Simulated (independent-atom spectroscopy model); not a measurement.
YZrFe₄: ion backscattering

Material: YZrFe₄, density 7.1 g/cm³ (from a DFT-relaxed cell). Calculated for a thin film: kinematic factor at the mean atomic weight, Rutherford cross section in the laboratory frame with L'Ecuyer screening, area = atoms × cross section. Energy loss, isotope splitting and nuclear resonances are left out, resolution is ideal, and atoms about as light as the ion give no peak.

Input settings:

```yaml
task: "rbs"
elements: ["Y", "Zr", "Fe"]
counts: [1, 1, 4]
density: 7.1   # g/cm^3
ion: "He"
ion_energy: 2.0   # MeV
scattering_angle: 120   # deg
```

Conditions: 2 MeV ⁴He ions, scattering angle 120°.

```
energy (keV)  assignment  relative intensity  kinematic factor  cross section (b/sr)
        1612          Fe               100.0            0.8062                  1.54
        1747           Y                56.3            0.8736                  3.47
        1753          Zr                59.2            0.8766                  3.65
```

Q: How do the shares of the listed intensity compare with the atomic fractions?

A: Fe: 46.4 % of the intensity, 66.7 % of the atoms; Zr: 27.5 % of the intensity, 16.7 % of the atoms; Y: 26.1 % of the intensity, 16.7 % of the atoms. The Rutherford cross section grows roughly as Z².
